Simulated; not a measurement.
A geometry of ZnAu away from equilibrium: the start of the relaxation of a generated cell, ZnAu built in the AFLOW prototype AB_oP8_62_c_c (B16, as in GeS). Calculation: PBE (plane waves to 420 eV, PAW, scalar-relativistic). Γ-centred k-mesh 4×10×8 on the run's cell (coarser than for final values), Fermi–Dirac smearing 0.05 eV.

```xyz
8
Lattice="9.5440 0.0000 0.0000 0.0000 3.3340 0.0000 0.0000 0.0000 3.9293" Properties=species:S:1:pos:R:3 pbc="T T T"
Au     3.5790     0.8335     1.3085
Au     8.3510     0.8335     0.6562
Au     5.9650     2.5005     2.6209
Au     1.1930     2.5005     3.2731
Zn     1.3266     0.8335     1.5285
Zn     6.0986     0.8335     0.4362
Zn     8.2174     2.5005     2.4008
Zn     3.4454     2.5005     3.4932
```

### Question
Predict the force on each atom, in eV/Å.

### Answer
```
atom     Fx    Fy     Fz
----  -----  ----  -----
Au1    3.33  0.00   1.54
Au2    3.33  0.00  -1.54
Au3   -3.33  0.00  -1.54
Au4   -3.33  0.00   1.54
Zn5   -2.82  0.00  -1.35
Zn6   -2.82  0.00   1.35
Zn7    2.82  0.00   1.35
Zn8    2.82  0.00  -1.35
```

### Question
What is the pressure?

### Answer
+27.3 GPa, compression positive.

### Question
How much energy per atom can still be gained by relaxing?

### Answer
0.45 eV/atom; the path ends in P4/nmm (No. 129) (AFLOW prototype AB_tP4_129_c_c (B11, as in TiCu)).

No spin polarisation in the result.

The run could not lose the symmetry of its start, so the end can be a saddle point.

The end of the path is a generated cell of ZnAu: the first start was made by placing the elements on the sites of a structure type, and the end was not matched to a known phase here, so it may be hypothetical. Known forms of ZnAu include space group No. 221.
